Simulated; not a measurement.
# Li₅NCl₂: vacancy migration on the Li sublattice

Computed with an electronic-structure code, DFT PBE, scalar-relativistic, plane waves, PAW. Settings: plane waves to 420 eV, k-mesh 4×4×4 (Γ-centred), Gaussian smearing 0.05 eV. No spin polarisation.

The perfect supercell:

```yaml
crystal:
  lattice:
    - [0.00000, -6.31672, 0.00000]
    - [5.47044, -3.15836, 0.00000]
    - [0.00000, -2.10557, 9.59742]
  atoms:
    - { symbol: Li, position: [0.16667, 0.66667, 0.50000] }
    - { symbol: Li, position: [0.83333, 0.33333, 0.50000] }
    - { symbol: Li, position: [0.50000, 0.00000, 0.50000] }
    - { symbol: Li, position: [0.73315, 0.66667, 0.80055] }
    - { symbol: Li, position: [0.39982, 0.33333, 0.80055] }
    - { symbol: Li, position: [0.06648, 0.00000, 0.80055] }
    - { symbol: Li, position: [0.60018, 0.66667, 0.19945] }
    - { symbol: Li, position: [0.26685, 0.33333, 0.19945] }
    - { symbol: Li, position: [0.93352, 0.00000, 0.19945] }
    - { symbol: Li, position: [0.99251, 0.66667, 0.02246] }
    - { symbol: Li, position: [0.65918, 0.33333, 0.02246] }
    - { symbol: Li, position: [0.32585, 0.00000, 0.02246] }
    - { symbol: Li, position: [0.34082, 0.66667, 0.97754] }
    - { symbol: Li, position: [0.00749, 0.33333, 0.97754] }
    - { symbol: Li, position: [0.67415, 0.00000, 0.97754] }
    - { symbol: N, position: [0.66667, 0.66667, 0.00000] }
    - { symbol: N, position: [0.33333, 0.33333, 0.00000] }
    - { symbol: N, position: [0.00000, 0.00000, 0.00000] }
    - { symbol: Cl, position: [0.44833, 0.66667, 0.65502] }
    - { symbol: Cl, position: [0.11499, 0.33333, 0.65502] }
    - { symbol: Cl, position: [0.78166, 0.00000, 0.65502] }
    - { symbol: Cl, position: [0.88501, 0.66667, 0.34498] }
    - { symbol: Cl, position: [0.55167, 0.33333, 0.34498] }
    - { symbol: Cl, position: [0.21834, 0.00000, 0.34498] }
```

Atom 1 (Li) is removed, leaving a vacancy without charge, and atom 5 jumps 3.57 Å into it. The vacancy and the half-way point are each relaxed at fixed cell, keeping their symmetry. The supercell is small. The vacancy cell reads metallic on the mesh, and any unpaired electron is treated without spin.

(1) How high does the half-way point lie?

Results:

(1) Symmetry doesn't hold the atom half-way in this supercell: it slides off along the path as the atoms relax and falls back to its own site, so this start gives no barrier.

Cost: 2 runs of about 27 core-minutes in all, on Arm Neoverse V2 (shared hosts).